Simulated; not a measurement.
Simulated powder pattern, Cu Kα1, λ = 1.54056 Å (kinematic, ideal powder, no thermal factors, no anomalous dispersion; the 30 strongest lines at most, above 1 %, up to 2θ = 90°):

```
2θ (°)  I/Imax (%)
------  ----------
36.91           10
42.88          100
62.25           56
74.62          6.9
78.55           17
```

The pattern belongs to a structure relaxed with plane-wave PAW PBEsol.

Question: Which compound is it?
A. LiNbO3, R-3c (Li on 6a, Nb on 6b, O on 18e)
B. HfSiO4, I4_1/amd (Hf on 4a, Si on 4b, O on 16h)
C. Si3N4, P6_3/m (Si on 6h, N on 2d, N on 6h)
D. MgO, rock salt

Answer: D, MgO, rock salt

Question: Give the lattice parameters.

Answer: a = 4.215 Å.

Space group Fm-3m (rock salt). The PBEsol relaxation kept the symmetry of its start; phonons on a q-mesh show no instability.

Potentials: the earlier of the program's two PAW sets. The files were generated under PBE; for other functionals the program regenerates the frozen cores, and for LDA and PBEsol the local potential too.
